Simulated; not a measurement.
ScAs4Ge2:
```
CELL_PARAMETERS angstrom
      3.84332     0.00000     0.00000
     -1.92166     3.32842     0.00000
      0.00000     0.00000    47.00000
ATOMIC_POSITIONS crystal
  As 0.33333 0.66667 0.39152
  Ge 0.66667 0.33333 0.41556
  As 0.66667 0.33333 0.46692
  Sc 0.00000 0.00000 0.50000
  As 0.33333 0.66667 0.53308
  Ge 0.33333 0.66667 0.58444
  As 0.66667 0.33333 0.60848
```
Free-standing layer in the xy plane with vacuum along z and no interaction between images.

Relaxed with PBE.

All from PBE (plane waves, PAW), unless another level is named. Give the dynamical stability at Γ.

no clearly imaginary mode.

Predict the highest zone-centre frequency.

293 cm^-1.

Space group P-3m1 (MA2Z4 (octahedral core, outer Z over the far inner Z)-type). The layer was typed in or built on a layer type; whether it exists free-standing was not checked. The PBE relaxation kept the symmetry of its start. The workflow began spin-polarised and lost its moments. The cell computed holds only one Sc atom, so no antiferromagnetic order was within reach. As this level gives no gap, phonon frequencies hold no LO–TO term and depend on the k-mesh and smearing (Fermi–Dirac, 0.1 eV here).

Potentials: the later of the program's two PAW sets.
